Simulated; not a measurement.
A starting guess for FeBiO$_{3}$:

```yaml
crystal:
  lattice:
    - [3.79305, 0.00000, 0.00000]
    - [0.00000, 3.79305, 0.00000]
    - [0.00000, 0.00000, 3.79305]
  atoms:
    - { symbol: Bi, position: [0.00000, 0.00000, 0.00000] }
    - { symbol: Fe, position: [0.50000, 0.50000, 0.50000] }
    - { symbol: O, position: [0.00000, 0.50000, 0.50000] }
    - { symbol: O, position: [0.50000, 0.50000, 0.00000] }
    - { symbol: O, position: [0.50000, 0.00000, 0.50000] }
```

Spin-polarised; directions of the starting spins, atom by atom: 0 ↑ 0 0 0.

Task: What pressure does PBEsol (plane waves, PAW) find here?

Result: 2.5 GPa.

Task: Cell and atoms are relaxed under the start's symmetry. What changes?

Result: The volume grows by 1.3 % and the energy changes by -1 meV/atom; space group Pm-3m. Structure at the end of this first relaxation, on a coarse k-mesh:
```yaml
crystal:
  lattice:
    - [3.80898, 0.00000, 0.00000]
    - [0.00000, 3.80898, 0.00000]
    - [0.00000, 0.00000, 3.80898]
  atoms:
    - { symbol: Bi, position: [0.00000, 0.00000, 0.00000] }
    - { symbol: Fe, position: [0.50000, 0.50000, 0.50000] }
    - { symbol: O, position: [0.00000, 0.50000, 0.50000] }
    - { symbol: O, position: [0.50000, 0.50000, 0.00000] }
    - { symbol: O, position: [0.50000, 0.00000, 0.50000] }
```

A made-up cell: these elements were put on the sites of a structure type; neither database checked (COD, Materials Project) lists it. It is not the phase usual at ambient conditions (space group No. 161). Symmetry was held in the PBEsol (later HSE06) relaxation, as lowered by the spin order; its stability against distortions is not shown here. The relaxation shown is ferromagnetic (one Fe per cell) and ends as a metal with 3.1 μB per cell, well below high-spin Fe³⁺, so its volume belongs to that state; the last run of the workflow is antiferromagnetic, chosen from 4 collinear starts compared on coarse meshes with r²SCAN (ties went to the first, and starts can fall back to one state), not a proven ground state. Spin–orbit coupling is left out wherever it is not named.

Potentials: the later of the program's two PAW sets.
